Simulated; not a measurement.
ZrGe₂:
Space group Cmcm (No. 63); a = 3.7624 Å, b = 14.8321 Å, c = 3.7310 Å, α = β = γ = 90.00°

| atom | site | symmetry | x | y | z |
|---|---|---|---|---|---|
| Zr | 4c | m2m | 0.0000 | 0.1048 | 0.7500 |
| Ge | 4c | m2m | 0.0000 | 0.5591 | 0.2500 |
| Ge | 4c | m2m | 0.0000 | 0.2502 | 0.2500 |
(The calculation used a cell of 6 atoms; values per cell refer to that cell.)

Relaxed at zero pressure with LDA (plane waves, PAW).

Q: The volume is raised by 9 % and shape and atoms relax at that volume. What pressure results, and how do the axes share the change?

A: -9.0 GPa; a 2.7 %, b 3.8 %, c 2.3 %; the energy rises by 47 meV/atom.

Q: Give the new structure.

A: 
Space group Cmcm (No. 63); a = 3.862 Å, b = 15.389 Å, c = 3.819 Å, α = 90.00°, β = 90.00°, γ = 90.00°

| atom | site | symmetry | x | y | z |
|---|---|---|---|---|---|
| Zr | 4c | m2m | 0.0000 | 0.1057 | 0.7500 |
| Ge | 4c | m2m | 0.0000 | 0.5583 | 0.2500 |
| Ge | 4c | m2m | 0.0000 | 0.2502 | 0.2500 |

The phase is kept; no other phase was compared at this pressure.

The workflow started from a Materials Project entry (that database holds measured and hypothetical structures alike); the Crystallography Open Database files this formula in space group No. 63, but the cells were not matched. Its standing as an ambient phase is unchecked. The cell was relaxed with LDA under the symmetry of its start; its stability against distortions is not shown here. The run is not spin-polarised.

Potentials: the later of the program's two PAW sets.
